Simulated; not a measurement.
Here is the system:

B:
```
CELL_PARAMETERS angstrom
      2.43812     1.40765     4.16627
     -2.43812     1.40765     4.16627
      0.00000    -2.81530     4.16627
ATOMIC_POSITIONS crystal
  B  0.01062 0.65382 0.01062
  B  0.98938 0.34618 0.98938
  B  0.01062 0.01062 0.65382
  B  0.98938 0.98938 0.34618
  B  0.65382 0.01062 0.01062
  B  0.34618 0.98938 0.98938
  B  0.22159 0.62980 0.22159
  B  0.77841 0.37020 0.77841
  B  0.22159 0.22159 0.62980
  B  0.77841 0.77841 0.37020
  B  0.62980 0.22159 0.22159
  B  0.37020 0.77841 0.77841
```

This is the PBEsol-relaxed structure.

Q: All from DFT-PBEsol with PAW potentials, unless another level is named. Give the band gap.

A: 1.34 eV (indirect).

Q: Give the smallest direct gap on the standard path.

A: 1.68 eV.

Q: And the valence-band maximum?

A: at T.

Q: Next, the conduction-band minimum?

A: on the Γ–T line, 10 % of the way from Γ (2 equivalent valleys).

Space group R-3m (α-B12). The cell was relaxed with PBEsol under the symmetry of its start.

Potentials: the earlier of the program's two PAW sets. The files were generated under PBE; for other functionals the program regenerates the frozen cores, and for LDA and PBEsol the local potential too.
